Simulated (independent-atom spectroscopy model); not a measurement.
**Mn₂As₂O₇: microprobe k-ratios**

Material: Mn₂As₂O₇, density 4.464 g/cm³ (from a cell in the Crystallography Open Database). k-ratios are calculated against notional pure-element standards by Monte Carlo with 8000 tracks; absorption is included, secondary fluorescence is not, and H to Be give no line. Absorption of lines under 1 keV comes from tables that are poor there, so their k-ratios are uncertain by tens of per cent; lines near an edge of the matrix are ill-defined too.

Input settings:

```yaml
task: "epma"
elements: ["Mn", "As", "O"]
counts: [2, 2, 7]
density: 4.464   # g/cm^3
beam_energy: 15.0   # keV
take_off_angle: 40   # deg
```

Beam 15 keV at normal incidence, take-off angle 40°.

```tsv
line	mass share (%)	k-ratio	k / mass fraction	escaping fraction	mean depth (nm)
Mn Kα	29.6	0.276	0.93	0.98	300
As Lα	40.3	0.266	0.66	0.54	410
O Kα	30.1	0.181	0.60	0.34	430
```

Run: 0.56 s of CPU time on 1 thread of Intel(R) Xeon(R) Processor @ 2.60GHz (shared host), peak memory 0.87 GiB. The time includes the standards where they had not yet been cached.
